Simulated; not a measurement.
Given:

SrTe:
Space group Fm-3m (No. 225); a = b = c = 6.706 Å, α = β = γ = 90.00°

```tsv
atom	site	symmetry	x	y	z
Sr	4a	m-3m	0.0000	0.0000	0.0000
Te	4b	m-3m	0.5000	0.5000	0.5000
```
(The calculation used a cell of 2 atoms; values per cell refer to that cell.)

This is the r²SCAN-relaxed structure.

Q: All from DFT-r²SCAN with PAW potentials, unless another level is named. Predict the electron effective mass.

A: 0.26, 0.26, 1.3 mₑ (principal values).

Q: Next, the hole effective mass, band 3 of 3 at the edge?

A: 0.17 along [100], 0.20 along [110], 0.20 along [111] (mₑ).

Q: What about the hole effective mass, band 1 of 3 at the edge?

A: 0.96 along [100], 0.96 along [110], 0.67 along [111] (mₑ).

Q: Next, the valence-band maximum?

A: at Γ.

The cell was relaxed with r²SCAN under the symmetry of its start. Spin–orbit coupling is left out wherever it is not named.

Potentials: the later of the program's two PAW sets.

Edges and masses are those of Kohn–Sham bands, whose gap is no quasiparticle gap.
